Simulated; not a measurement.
VSi2:
```cif
data_Si6V3
_chemical_formula_sum 'V3 Si6'
_space_group_name_H-M_alt 'P6422'
_space_group_IT_number 181
_space_group_name_Hall 'P 64 2 (0 0 2)'
_cell_length_a 4.52222
_cell_length_b 4.52222
_cell_length_c 6.32165
_cell_angle_alpha 90.000
_cell_angle_beta 90.000
_cell_angle_gamma 120.000
loop_
_atom_site_label
_atom_site_type_symbol
_atom_site_symmetry_multiplicity
_atom_site_Wyckoff_symbol
_atom_site_fract_x
_atom_site_fract_y
_atom_site_fract_z
_atom_site_occupancy
V1 V 3 c 0.50000 0.00000 0.00000 1
Si1 Si 6 i 0.16312 0.32623 0.00000 1
```

Relaxed with PBEsol (plane waves, PAW). Indices refer to the conventional cell of P6_422, a = b = 4.5222 Å, c = 6.3216 Å, α = β = 90.00°, γ = 120.00°.

**Question.** Simulate the powder diffraction pattern (Ag Kα, λ = 0.560885 Å; lines above 1 %) up to 2θ = 30°.

**Answer.** Simulated powder pattern, Ag Kα, λ = 0.560885 Å (kinematic, ideal powder, no thermal factors, no anomalous dispersion; the 30 strongest lines at most, above 1 %, up to 2θ = 30°):

| 2θ (°) | d (Å) | I/Imax (%) | hkl |
|---|---|---|---|
| 8.21 | 3.916 | 1.5 | (1 0 -1 0) |
| 9.66 | 3.329 | 14 | (1 0 -1 1) |
| 13.09 | 2.460 | 6.5 | (1 0 -1 2) |
| 14.25 | 2.261 | 15 | (1 1 -2 0) |
| 15.14 | 2.129 | 100 | (1 1 -2 1) |
| 15.30 | 2.107 | 36 | (0003) |
| 16.47 | 1.958 | 3.5 | (2 0 -2 0) |
| 17.54 | 1.839 | 65 | (1 1 -2 2) |
| 20.96 | 1.542 | 9.4 | (1 1 -2 3) |
| 22.06 | 1.466 | 1.1 | (1 0 -1 4) |
| 22.44 | 1.441 | 1.8 | (2 1 -3 1) |
| 22.55 | 1.434 | 2.2 | (2 0 -2 3) |
| 24.15 | 1.341 | 1.3 | (2 1 -3 2) |
| 24.81 | 1.305 | 2.8 | (3 0 -3 0) |
| 25.01 | 1.295 | 21 | (1 1 -2 4) |
| 25.34 | 1.278 | 20 | (3 0 -3 1) |
| 26.88 | 1.207 | 17 | (3 0 -3 2) |
| 28.73 | 1.131 | 15 | (2 2 -4 0) |
| 29.28 | 1.110 | 3.1 | (3 0 -3 3) |
| 29.44 | 1.104 | 12 | (1 1 -2 5) |

The workflow started from a Materials Project entry (that database holds measured and hypothetical structures alike); the Crystallography Open Database files this formula in space group No. 181, but the cells were not matched. Whether it is the stable phase at ambient conditions was not checked. The PBEsol relaxation kept the symmetry of its start; whether a distortion lowers the energy is not shown. The workflow began spin-polarised and lost its moments.

Potentials: the later of the program's two PAW sets.
